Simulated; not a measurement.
**Sb3Au and its competing phases**

These are results of DFT PBE, scalar-relativistic, plane waves, PAW, not measurements. All cells share a 420 eV cutoff and Γ-centred k meshes spaced at most about 0.3 Å⁻¹ (about 0.25 or finer for metals, 2π included). No spin polarisation.

The zero of energy is the elements' standard structures at the same level; no fitted shifts are applied.

These are static total energies at zero pressure. These runs have no spin–orbit coupling, which can matter for Au and Sb.

The competitors are the elements and 3 reference phases of this chemical system (from databases or known types: Sb2Au, Sb3Au, SbAu3), relaxed at the same level; other known phases may be missing.

The candidate was reached from: HgBi3 type (I4/mmm).

```cif
data_structure
_symmetry_space_group_name_H-M 'I4/mmm'
_symmetry_Int_Tables_number 139
_cell_length_a 5.1448
_cell_length_b 5.1448
_cell_length_c 7.5702
_cell_angle_alpha 90.000
_cell_angle_beta 90.000
_cell_angle_gamma 90.000
_cell_volume 200.37
loop_
_atom_site_label
_atom_site_type_symbol
_atom_site_symmetry_multiplicity
_atom_site_Wyckoff_symbol
_atom_site_fract_x
_atom_site_fract_y
_atom_site_fract_z
_atom_site_occupancy
Sb1 Sb 4 d 0.00000 0.50000 0.25000 1
Sb2 Sb 2 b 0.50000 0.50000 0.00000 1
Au1 Au 2 a 0.00000 0.00000 0.00000 1
```

Q: Is it stable, and against what?

A: Not stable. Its formation energy is 0.237 eV/atom. The lowest competing mixture at this composition is this:

```
phase     space group   source  share of atoms  ΔE_f (eV/atom)
   Sb               -  element          0.2500         -0.0015
Sb2Au  Pa-3 (No. 205)      COD          0.7500          -0.072
```

The lowest database cell of Sb (-0.0015) lies slightly below the reference, hence the non-zero entry.

The mixture lies at -0.054 eV/atom, and the candidate lies 0.29 eV/atom above it. The candidate matches no cell in the subsets of the Crystallography Open Database and the Materials Project at hand. A phase this far over the hull is unlikely to be made. The Crystallography Open Database lists this formula in another space group (No. 229).
